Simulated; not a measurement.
Polymorphs of NbN, each relaxed with PBEsol (plane waves, PAW):

A: rock salt (Fm-3m)
a = b = c = 4.3803 Å, α = β = γ = 90.00°

```json
[
 {"atom": "N", "site": "4a", "symmetry": "m-3m", "x": "0.0000", "y": "0.0000", "z": "0.0000"},
 {"atom": "Nb", "site": "4b", "symmetry": "m-3m", "x": "0.5000", "y": "0.5000", "z": "0.5000"}
]
```

B: NiAs type (P6_3/mmc)
a = b = 2.959 Å, c = 5.507 Å, α = β = 90.00°, γ = 120.00°

| atom | site | symmetry | x | y | z |
|---|---|---|---|---|---|
| Nb | 2c | -6m2 | 0.3333 | 0.6667 | 0.2500 |
| N | 2a | -3m. | 0.0000 | 0.0000 | 0.0000 |

C: P-6m2
a = 2.935 Å, b = 2.935 Å, c = 2.857 Å, α = 90.00°, β = 90.00°, γ = 120.00°

```csv
atom,site,symmetry,x,y,z
Nb,1f,-6m2,0.6667,0.3333,0.5000
N,1c,-6m2,0.3333,0.6667,0.0000
```

**Question.** Order them by energy per atom at 0 K (lowest first) at the level PBEsol.

**Answer.** C (+0 meV/atom), B (+12 meV/atom), A (+168 meV/atom)

Not the usual ambient phase: B; C. All cells were relaxed under the symmetry of their starts (and spin orders); stability against distortions was not tested throughout. Rows with no word on spin ran without spin polarisation. Spin–orbit coupling is left out wherever it is not named.

Energies hold the estimated change up to a 700 eV cutoff; steps of a few meV lie near the error of the meshes.

Potentials: the later of the program's two PAW sets.
